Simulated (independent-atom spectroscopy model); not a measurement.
# X-ray reflectivity of Ir / SrTiO₃ / SiC

Calculated: specular X-ray reflectivity by Parratt recursion with Névot-Croce roughness and Henke factors; no beam divergence or background; θ is the grazing angle of incidence, not 2θ. Photon energy 6930.3 eV; layers from the top.

```csv
layer,density (g/cm³),thickness (nm),roughness of its top (nm)
Ir,20.27,52.3,0.82
SrTiO₃,4.63,1.71,0.57
SiC,3.21,substrate,0.21
```

| θ (°) | log₁₀ R |
| --- | --- |
| 0.07 | -0.01 |
| 0.09 | -0.02 |
| 0.11 | -0.02 |
| 0.13 | -0.02 |
| 0.15 | -0.03 |
| 0.17 | -0.03 |
| 0.19 | -0.03 |
| 0.21 | -0.04 |
| 0.23 | -0.04 |
| 0.25 | -0.05 |
| 0.27 | -0.05 |
| 0.29 | -0.05 |
| 0.31 | -0.06 |
| 0.33 | -0.06 |
| 0.35 | -0.07 |
| 0.37 | -0.08 |
| 0.39 | -0.08 |
| 0.41 | -0.09 |
| 0.43 | -0.10 |
| 0.45 | -0.10 |
| 0.47 | -0.11 |
| 0.49 | -0.12 |
| 0.51 | -0.13 |
| 0.53 | -0.15 |
| 0.55 | -0.16 |
| 0.57 | -0.19 |
| 0.59 | -0.21 |
| 0.61 | -0.25 |
| 0.63 | -0.30 |
| 0.65 | -0.38 |
| 0.67 | -0.50 |
| 0.69 | -0.64 |
| 0.71 | -0.77 |
| 0.73 | -0.90 |
| 0.75 | -1.01 |
| 0.77 | -1.13 |
| 0.79 | -1.20 |
| 0.81 | -1.31 |
| 0.83 | -1.41 |
| 0.85 | -1.44 |
| 0.87 | -1.56 |
| 0.89 | -1.67 |
| 0.91 | -1.66 |
| 0.93 | -1.75 |
| 0.95 | -1.92 |
| 0.97 | -1.91 |
| 0.99 | -1.90 |
| 1.01 | -2.07 |
| 1.03 | -2.20 |
| 1.05 | -2.11 |

The reflectivity stays below one half from 0.63° on. Away from its ends the grid shows 1 minimum deeper than 0.02 in log₁₀ R, and log₁₀ R is -2.1 at 1.05°.
